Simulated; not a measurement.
CdS (wurtzite, space group No. 186) at seven volumes, the unnamed program at the HSE06 level (PAW), shape and atoms relaxed at each. One row is withheld.

```tsv
V (Å³/atom)	P (GPa)	gap on the k-mesh (eV)
23.216	6.89	2.42
23.981	4.20	2.34
24.746	1.93	2.26
25.512	-0.01	2.18
26.277	?	?
27.042	-3.04	2.02
27.808	-4.22	1.94
```

**Question.** Fit the shown pressures and predict the withheld one.

**Answer.** Third-order Birch–Murnaghan: P = (3/2)B₀(x^(7/2) − x^(5/2))[1 + (3/4)(B′ − 4)(x − 1)] with x = (V₀/V)^(2/3). Least squares on the six rows gives V₀ = 25.509 Å³/atom, B₀ = 59.27 GPa, B′ = 4.46. At V = 26.277, x = 0.9804 and P = -1.65 GPa. The run itself gave -1.65 GPa.

**Question.** Do the same for the gap.

**Answer.** A parabola in y = ln(V/V₀) gives E_g = 2.18 + (-2.7)y + (-1)y² eV; at y = 0.0297 that is 2.10 eV. The run gave 2.10 eV.

Space group P6_3mc (wurtzite). Symmetry was held in the HSE06 relaxation. Scalar-relativistic: spin–orbit coupling is off unless named, which matters more the heavier the elements.

Potentials: the earlier of the program's two PAW sets. The files were generated under PBE; for other functionals the program regenerates the frozen cores, and for LDA and PBEsol the local potential too.
